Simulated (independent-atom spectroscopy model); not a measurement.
## Angle-resolved photoemission from 0.47 nm NiO on SrTiO₃

Model calculation of the angle-resolved photoelectron peak ratio of a uniform film on a substrate, with effective attenuation lengths from TPP-2M inelastic mean free paths (nominal band gaps) corrected for elastic scattering by the single-scattering albedo, Dirac-Hartree-Slater cross sections, magic-angle geometry in the dipole approximation. Angles are from the surface normal. Film NiO (5.99 g/cm³) on SrTiO₃ (5.12 g/cm³), photon energy 1486.7 eV, peaks Ni 2p3/2 (film) and Ti 2p3/2 (substrate).

Attenuation lengths: 1.07 nm for the film peak in the film, 1.62 nm for the substrate peak in the film and 1.69 nm in the substrate.

The ratio is R = R∞·[1 − exp(−d/(L_f cos θ))]/exp(−d/(L_s cos θ)), with L_f and L_s the first two lengths and R∞ = 5.054 the ratio of the bulk signals, which holds the third.

```tsv
emission angle (°)	film/substrate ratio
0	2.40
10	2.44
20	2.57
30	2.81
40	3.22
45	3.53
50	3.93
55	4.49
```
